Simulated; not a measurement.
SiO2 in space group P6_322 (No. 182; Si on 4f, O on 6g, O on 2c) under volume change, the unnamed program at the r²SCAN level (PAW), shape and atoms relaxed at each volume.

```
V (Å³/atom)  E − E(relaxed) (meV/atom)  P (GPa)  gap on the k-mesh (eV)
-----------  -------------------------  -------  ----------------------
14.263                            16.0     4.07                    6.30
14.734                             6.6     2.40                    6.26
15.204                             1.6     1.08                    6.22
15.674                             0.0     0.00                    6.19
16.144                             1.4    -1.00                    6.15
16.614                             5.4    -1.76                    6.10
17.085                            11.7    -2.66                    6.04
```

What does a third-order Birch–Murnaghan fit give for V₀, B₀ and B′?

V₀ = 15.66 Å³/atom, B₀ = 35.5 GPa, B′ = 4.1.

How does the gap respond to pressure, on average over the whole range of volumes?

dE_g/d ln V ≈ -1.4 eV, so dE_g/dP = −(dE_g/d ln V)/B₀ ≈ 39 meV/GPa (for the gap sampled on this mesh).

The first step of the workflow began from a Materials Project structure, measured or hypothetical; the Crystallography Open Database copy checked does not list it. It is not the phase stable at ambient conditions (α-quartz, space group No. 152 or 154). The r²SCAN relaxation kept the symmetry of its start. At this level the phase is dynamically unstable (imaginary phonons).

Potentials: the earlier of the program's two PAW sets. The files were generated under PBE; for other functionals the program regenerates the frozen cores, and for LDA and PBEsol the local potential too.
